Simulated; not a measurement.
## ScSiCN, first-principles data

ScSiCN:
```
CELL_PARAMETERS angstrom
      3.29423     0.00000     0.00000
     -1.64711     2.85288     0.00000
      0.00000     0.00000     5.16346
ATOMIC_POSITIONS crystal
  Sc 0.33333 0.66667 0.52473
  Si 0.66667 0.33333 0.99492
  C  0.33333 0.66667 0.08175
  N  0.66667 0.33333 0.64859
```

Space group P3m1 (No. 156); conventional cell a = b = 3.2942 Å, c = 5.1635 Å, α = β = 90.00°, γ = 120.00°.

Method: PBEsol (plane waves, PAW). Geometry: relaxed at this level of theory. Other levels are named where they apply.

### Cell and energy

```json
{
  "volume_per_atom": "12.13 Å³",
  "density": "3.39 g/cm³",
  "Formation energy from the elements (no fitted shifts)": "-0.84 eV/atom"
}
```

### Electronic structure

```json
{
 "band_gap": "1.87 eV (indirect)",
 "valence_band_maximum": "at K",
 "conduction_band_minimum": "at H (2 equivalent valleys)",
 "smallest_direct_gap_on_the_standard_path": "1.91 eV",
 "electron_effective_mass": "0.59, 0.59, 14 mₑ (principal values)",
 "hole_effective_mass": "0.66, 0.91, 0.91 mₑ (principal values)",
 "HSE06 gap on the PBEsol cell": "3.03 eV"
}
```

### Mechanics

```json
{
  "Bulk modulus (Birch–Murnaghan fit)": "1660 kbar",
  "Pressure derivative B′": "3.9",
  "Elastic constants (relaxed ions, GPa)": "C11 = 301, C12 = 110, C13 = 118, C14 = 2.7, C33 = 228, C44 = 31.3",
  "mechanical_stability": "stable (all eigenvalues of C positive)",
  "hill_bulk_and_shear_moduli": "168 and 56.8 GPa",
  "Young's modulus": "153 GPa",
  "Poisson's ratio": "0.35",
  "debye_temperature_from_the_elastic_constants": "596 K",
  "Piezoelectric stress constants (proper, relaxed ions, C/m²)": "e15 = e24 = 0.77, e16 = e21 = -0.51, e22 = 0.51, e31 = e32 = 0.82, e33 = -1.29"
}
```

### Dielectric response

```json
{
 "Electronic dielectric constant ε∞ (DFPT)": "8.02 (xx = yy), 7.82 (zz)",
 "Static dielectric constant ε0 (ions relaxed, cell fixed)": "13.3 (xx = yy), 16.1 (zz)",
 "Born charges (a third of the trace)": "Sc +3.36, Si +2.90, C -3.02, N -3.25 e",
 "Largest static χ(2) component": "74 pm/V"
}
```

### Phonons

```json
{
  "Highest zone-centre frequency (without LO–TO term)": "716 cm^-1",
  "zone_centre_stability": "no imaginary mode at Γ"
}
```

The start of the workflow was typed in or built on a structure type; neither database checked (COD, Materials Project) lists it. Whether it is the stable phase at ambient conditions was not checked. The PBEsol relaxation kept the symmetry of its start. No spin polarisation was allowed. The volume moved by -18 % from the start of the relaxation. Signs of piezoelectric constants follow the polarity of the cell as given. The references are the lowest solids computed at this level, not always the standard phases (solids in place of the gases).

Potentials: the earlier of the program's two PAW sets. The files were generated under PBE; for other functionals the program regenerates the frozen cores, and for LDA and PBEsol the local potential too.
